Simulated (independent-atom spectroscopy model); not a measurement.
LiCu₂O₂: electron-excited X-ray lines

Material: LiCu₂O₂, density 5.53 g/cm³ (from a DFT-relaxed cell). Calculated thin-foil intensities (RBEB ionisation, xraylib yields and rates) for an ideal detector. Only a fixed set of main lines is modelled (Kα, Kβ; from Sc Lℓ, Lη, Lα, Lβ1-4,6,15, Lγ1-3; from Gd Mα and Mβ, which are rough), and Siegbahn partners within 80 eV are merged at their weighted mean. Lines under 0.5 % are left out.

Conditions: 200 keV beam, spectrum up to 20 keV.

Peaks as energy (keV) (assignment, relative intensity): 0.525 (O Kα1,2, 51.5), 0.811 (Cu Lℓ, 6.2), 0.831 (Cu Lη, 1.5), 0.929 (Cu Lα1,2, 100.0), 0.949 (Cu Lβ1, 25.7), 1.022 (Cu Lβ3,4, 5.1), 8.041 (Cu Kα1,2, 95.5), 8.905 (Cu Kβ1,3, 12.8).

**Question.** How do the shares of the listed intensity compare with the atomic fractions?

**Answer.** Cu: 82.7 % of the intensity, 40.0 % of the atoms; O: 17.3 % of the intensity, 40.0 % of the atoms. Ionisation cross sections and fluorescence yields differ from line to line. No peak is listed for Li (not excited, outside the range or under the cut).
